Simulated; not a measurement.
Question: Each is relaxed and computed with plane-wave PAW PBE. Which is the only metal?
(A) SiGe, I-4m2 (Pearson symbol tI20)
(B) Ge3N4, P6_3/m (Ge on 6h, N on 2c, N on 6h)
(C) GeMo2C, P6_3/mmc (Ge on 2d, Mo on 4f, C on 2a)
(D) LiF, P6_3/mmc (Li on 2d, F on 2c)

Answer: C, GeMo2C, P6_3/mmc (Ge on 2d, Mo on 4f, C on 2a). GeMo2C: metal; LiF: gap 7.54 eV (direct); SiGe: gap 0.33 eV (direct); Ge3N4: gap 1.81 eV (direct). Typed or built starts, not in the databases checked: GeMo2C, P6_3/mmc (Ge on 2d, Mo on 4f, C on 2a); LiF, P6_3/mmc (Li on 2d, F on 2c); SiGe, I-4m2 (Pearson symbol tI20). Not the usual ambient phase: LiF, P6_3/mmc (Li on 2d, F on 2c). All cells were relaxed under the symmetry of their starts (and spin orders); stability against distortions was not tested throughout. Rows with no word on spin ran without spin polarisation. Spin–orbit coupling is left out wherever it is not named.

Potentials: the earlier of the program's two PAW sets.
